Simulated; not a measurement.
VN:
```yaml
crystal:
  lattice:
    - [0.00000, 2.03674, 2.03674]
    - [2.03674, 0.00000, 2.03674]
    - [2.03674, 2.03674, 0.00000]
  atoms:
    - { symbol: V, position: [0.50000, 0.50000, 0.50000] }
    - { symbol: N, position: [0.00000, 0.00000, 0.00000] }
```

Relaxed with PBEsol. Special points in fractions of this cell's reciprocal vectors: Γ (0.000, 0.000, 0.000); X (0.500, 0.000, 0.500); U (0.625, 0.250, 0.625); K (0.375, 0.375, 0.750); L (0.500, 0.500, 0.500); W (0.500, 0.250, 0.750).

Q: List the band energies nearest the Fermi level at these points for the unnamed program at the PBEsol level (PAW).

A: In eV from the Fermi level; about four levels below and three above (degenerate sets whole), none deeper than 8.9 eV; … stands for higher levels left out; points with the same levels are listed once.

```csv
k,below,above
Γ,-1.62 -1.62 -1.62 -0.51 -0.51,…
X,-6.83 -4.07 -3.74 -3.74,0.54 1.33 1.33
U,-6.75 -6.70 -5.21 -1.24,0.94 1.42 2.87
L,-6.34 -6.34,0.66 0.66 1.59
W,-6.42 -6.42 -6.18,0.16 0.16 1.33
```

Space group Fm-3m (rock salt). The PBEsol relaxation kept the symmetry of its start. The workflow began spin-polarised and lost its moments.

Potentials: the earlier of the program's two PAW sets. The files were generated under PBE; for other functionals the program regenerates the frozen cores, and for LDA and PBEsol the local potential too.
